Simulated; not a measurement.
CaCoClO₂: settings compared

The input file (plane waves):

```yaml
crystal:
  lattice:
    - [0.0, 3.808458, 0.0]
    - [4.973978, -1.904229, 0.0]
    - [2.027805, 0.0, -8.42698]
  atoms:
    - { symbol: O, position: [0.6815, 0.363, 0.9461] }
    - { symbol: O, position: [0.3185, 0.637, 0.0539] }
    - { symbol: Ca, position: [0.6079, 0.2158, 0.7065] }
    - { symbol: Ca, position: [0.3921, 0.7842, 0.2935] }
    - { symbol: Co, position: [0.1372, 0.2744, 0.9999] }
    - { symbol: Co, position: [0.8628, 0.7256, 0.0001] }
    - { symbol: Cl, position: [0.3354, 0.6708, 0.6245] }
    - { symbol: Cl, position: [0.6646, 0.3292, 0.3755] }
    - { symbol: O, position: [0.0253, 0.0506, 0.8367] }
    - { symbol: O, position: [0.9747, 0.9494, 0.1633] }
  symmetry: { tolerance: 0.0003 }
kpoints:
  mp_grid: { grid: [5, 5, 2], shift: [0, 0, 0] }
magnetization:
  spin_polarized: false
scf:
  occupations: { method: fermi_dirac }
hamiltonian:
  pseudopotentials: { kind: paw }
  xc: pbe
basis:
  ecutwfc: 420
output:
  forces: true
  stress: true
  eigenvalues: true
  write_density: true
  write_potential: true
  elf: true
  volumetric_format: npy
```

The command:

```bash
dft run input.yaml --threads 1 --pin off --max-ram 2560MiB --backend cpu --events-out ev --progress --plain --runs-dir out
```

Origin of the cell: a known structure type with other elements, at an estimated volume, so it need not be a known compound.

The smearing width isn't typed, so it takes its default of 0.1 eV.

Output of this run (shortened):

```
Pseudopotentials: kind: paw
Pseudopotential: O, paw, valence charge 6, recommended cutoff 420 eV (normal), O.paw
Pseudopotential: Ca, paw, valence charge 10, recommended cutoff 420 eV (normal), Ca.paw
Pseudopotential: Co, paw, valence charge 17, recommended cutoff 420 eV (normal), Co.paw
Pseudopotential: Cl, paw, valence charge 7, recommended cutoff 420 eV (normal), Cl.paw
Functional definition: PBE
  exchange = pbe_x(kappa = kappa, mu = beta*pi^2/3)
  correlation = pbe_c(beta = beta)
Crystal: 10 atoms, lattice volume = 159.634 Å³
Basis set: ecut = 420 eV, 3117 PW (Γ), exchange–correlation on 54×72×120 points (8 copies of the dense FFT grid, shifted against one another)
Bands: 56, of which v1, the nominal top of the filled ones, is band 46 counted from 1 (45 counted from 0)
Symmetry: 4 space group operations
[… 10 lines left out …]
Initial density: superposition of atomic densities (neutral atoms: chi_scale 0, normalization atom), corrected by the library's trained network
Functional: x = pbe(κ = 0.804, μ = 0.219515), c = pbe(β = 0.066725)
SCF iter   1: F=—  HF=-18321.766808 eV  Δρ=1.11e-2  dr2=5.71e-2  defer=18
SCF iter   2: F=—  HF=-18321.772671 eV  Δρ=1.11e-2  dr2=4.61e-2  defer=23
SCF iter   3: F=—  HF=-18321.751853 eV  Δρ=1.86e-3  dr2=3.65e-3  defer=23
SCF iter   4: F=—  HF=-18321.751569 eV  Δρ=7.89e-4  dr2=1.08e-3  defer=23
SCF iter   5: F=—  HF=-18321.751573 eV  Δρ=7.31e-4  dr2=6.38e-4  defer=23
SCF iter   6: F=—  HF=-18321.751508 eV  Δρ=2.51e-4  dr2=6.73e-5  defer=23
SCF iter   7: F=—  HF=-18321.751556 eV  Δρ=9.43e-5  dr2=7.76e-6  defer=23
SCF iter   8: F=—  HF=-18321.751557 eV  Δρ=4.16e-5  dr2=2.11e-6  defer=23
SCF iter   9: F=—  HF=-18321.751557 eV  Δρ=1.69e-5  dr2=4.26e-7  defer=23
SCF iter  10: F=-18321.751557 eV  HF=-18321.751557 eV  Δρ=6.92e-6  dr2=7.60e-8
SCF 1 converged in 10 iterations: F = -18321.751557 eV  dr2 = 7.60e-8
SCF converged after 10 iterations
Free energy (F): -18321.751557 eV
Harris-Foulkes:  -18321.751557 eV  (|F-HF|=6.03e-8)
Internal energy: -18321.431867 eV  (E = F + TS)
E sigma→0 (E₀):  -18321.591712 eV
Entropy (-TS):   -0.319691 eV (-31.969 meV/atom)
Fermi energy:    7.081448 eV
--- Per-component energies (eV) ---
  E_band       = -1193.900588
  E_kinetic    = 2468.289765
  E_local      = -15867.270124  (includes V_loc(G=0)·N_el)
  E_nonlocal   = 1288.662255
  E_hartree    = 6757.446927
  E_xc         = -1097.833064
  E_vxc        = -1367.858561  (∫ρ·V_xc dr)
  E_paw        = -6691.594827  (= ΣΔE_a)
  E_vpaw       = -1230.634181  (= ΣTr[D̂ρ^β])
  E_aug_tail   = 0.009961  (compensation charges beyond the density's cutoff)
  E_ewald      = -5179.142759
  E_smearing   = -0.319691  (= −TS)
  Σ components = -18321.751557   (vs F -18321.751557, Δ=0.00e0)
--- Forces (eV/Å), atoms counted from 1 ---
  atom   1  O      0.805061     0.000000    -0.758448
  atom   2  O     -0.805061    -0.000000     0.758448
  atom   3  Ca     0.045003     0.000000     0.011285
[… 2 lines left out …]
  atom   6  Co    -0.097685     0.000000    -1.039715
  atom   7  Cl     0.040235    -0.000000     0.037031
  atom   8  Cl    -0.040235     0.000000    -0.037031
  atom   9  O     -0.033273     0.000000    -0.956639
  atom  10  O      0.033273    -0.000000     0.956639
  max |Σ_I F_I| component: 1.11e-16 eV/Å
--- Stress (GPa, compression-positive) ---
       -6.861215       0.000000       0.953665
        0.000000      -3.163307       0.000000
        0.953662       0.000000      -0.943278
  P = ⅓ Tr σ = -3.6559 GPa (-36.559 kbar)
```

The same input was run again with these changes:

1. `magnetization` { spin_polarized: false } → { spin_polarized: true } (starts: small); typed moments: O1 0.2, O2 0.2, Ca3 0.2, Ca4 0.2, Co5 0.2, Co6 0.2, Cl7 0.2, Cl8 0.2, O9 0.2, O10 0.2
2. `hamiltonian.hubbard` default → { sites: [{ species: Co, l: d, u_eff: 8.0 }], double_counting: fll }
3. `scf.lower_state_search` default → standard
4. `hamiltonian.xc` pbe → pbe96; `scf.max_iter` default → 50

```json
{"run": "base", "end": "converged", "SCF iterations": "10", "P (GPa)": "-3.66", "max force component (eV/Å)": "1.040", "moment (μB)": "–", "ΔE(σ→0) (meV/atom)": "0"}
{"run": "1", "end": "converged", "SCF iterations": "17", "P (GPa)": "-0.77", "max force component (eV/Å)": "0.715", "moment (μB)": "5.51", "ΔE(σ→0) (meV/atom)": "-75.37"}
{"run": "2", "end": "converged", "SCF iterations": "21", "P (GPa)": "-2.16", "max force component (eV/Å)": "1.713", "moment (μB)": "–", "ΔE(σ→0) (meV/atom)": "–"}
{"run": "3", "end": "converged", "SCF iterations": "10", "P (GPa)": "-3.66", "max force component (eV/Å)": "1.040", "moment (μB)": "–", "ΔE(σ→0) (meV/atom)": "0.00"}
{"run": "4", "end": "input refused", "SCF iterations": "0", "P (GPa)": "–", "max force component (eV/Å)": "–", "moment (μB)": "–", "ΔE(σ→0) (meV/atom)": "–"}
```

Energies are compared only where functional, datasets, charge and starting cell are the same.

Caveats of the base run: no spin polarisation, so a magnetic state may lie lower; the k mesh is coarse if the cell is a metal.

Run 1: one start, so the magnetic state may not be the lowest.

Time of the base run: 8.6 s on 1 thread of Intel(R) Xeon(R) 6975P-C (Granite Rapids), on a shared host, peak memory 0.51 GiB, from the program's own first density.
